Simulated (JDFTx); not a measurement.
CdPd(100) slab cut from bulk CdPd (space group P4/mmm, indices of the conventional cell, lattice of the Materials Project entry mp-1696, not re-optimised): 5 atoms in 5 planes, a 1x1 cell of 11.22 Å² (|a| = 3.037, |b| = 3.693 Å), 6.1 Å between the outermost planes, Cd outermost, slab composition Cd3Pd2, cell height 22.1 Å, 8×6×1 k mesh, Fermi smearing 0.01 Ha, no spin polarisation. Whether this polymorph is the ambient one wasn't checked.

Profiles through the double layer of this slab, charged, in CANDLE, acetonitrile, 1 M KF; PBE, GBRV ultrasoft potentials, plane waves to 20/100 Ha, a modified build of JDFTx. z is the height above the outermost atoms, φ the plane-averaged electrostatic potential energy of an electron (zero in the bulk liquid), ρ_b the bound charge of solvent and ions, s the cavity shape function (0 in the solid, 1 in the liquid).

```json
[
 {"z (Å)": "0.85", "n (e/Å³)": "0.1528", "s": "0.00", "φ (eV)": "-2.451", "ρ_b (10⁻³ e/Å³)": "-0.01"},
 {"z (Å)": "1.31", "n (e/Å³)": "0.0385", "s": "0.00", "φ (eV)": "-1.456", "ρ_b (10⁻³ e/Å³)": "-0.56"},
 {"z (Å)": "1.77", "n (e/Å³)": "0.0111", "s": "0.00", "φ (eV)": "-0.525", "ρ_b (10⁻³ e/Å³)": "-4.71"},
 {"z (Å)": "2.23", "n (e/Å³)": "0.0033", "s": "0.06", "φ (eV)": "-0.172", "ρ_b (10⁻³ e/Å³)": "-3.40"},
 {"z (Å)": "2.69", "n (e/Å³)": "0.0010", "s": "0.19", "φ (eV)": "-0.092", "ρ_b (10⁻³ e/Å³)": "-0.25"},
 {"z (Å)": "3.15", "n (e/Å³)": "0.0003", "s": "0.32", "φ (eV)": "-0.061", "ρ_b (10⁻³ e/Å³)": "-0.04"},
 {"z (Å)": "3.61", "n (e/Å³)": "0.0001", "s": "0.46", "φ (eV)": "-0.043", "ρ_b (10⁻³ e/Å³)": "-0.07"},
 {"z (Å)": "4.07", "n (e/Å³)": "0.0000", "s": "0.60", "φ (eV)": "-0.032", "ρ_b (10⁻³ e/Å³)": "-0.07"},
 {"z (Å)": "4.53", "n (e/Å³)": "0.0000", "s": "0.74", "φ (eV)": "-0.024", "ρ_b (10⁻³ e/Å³)": "-0.05"},
 {"z (Å)": "4.99", "n (e/Å³)": "0.0000", "s": "0.87", "φ (eV)": "-0.019", "ρ_b (10⁻³ e/Å³)": "-0.04"},
 {"z (Å)": "5.45", "n (e/Å³)": "0.0000", "s": "0.98", "φ (eV)": "-0.015", "ρ_b (10⁻³ e/Å³)": "-0.02"},
 {"z (Å)": "5.91", "n (e/Å³)": "0.0000", "s": "1.00", "φ (eV)": "-0.012", "ρ_b (10⁻³ e/Å³)": "-0.02"},
 {"z (Å)": "6.37", "n (e/Å³)": "0.0000", "s": "1.00", "φ (eV)": "-0.010", "ρ_b (10⁻³ e/Å³)": "-0.01"},
 {"z (Å)": "6.83", "n (e/Å³)": "0.0000", "s": "1.00", "φ (eV)": "-0.008", "ρ_b (10⁻³ e/Å³)": "-0.01"},
 {"z (Å)": "7.29", "n (e/Å³)": "0.0000", "s": "1.00", "φ (eV)": "-0.006", "ρ_b (10⁻³ e/Å³)": "-0.01"},
 {"z (Å)": "7.75", "n (e/Å³)": "0.0000", "s": "1.00", "φ (eV)": "-0.005", "ρ_b (10⁻³ e/Å³)": "-0.01"}
]
```

Is the electrode positively or negatively charged, and roughly by how much?

Positively: σ = 6.9 μC/cm² per face. The liquid's bound charge is of the opposite sign overall, and far from the surface φ decays with the screening length (2.1 Å).
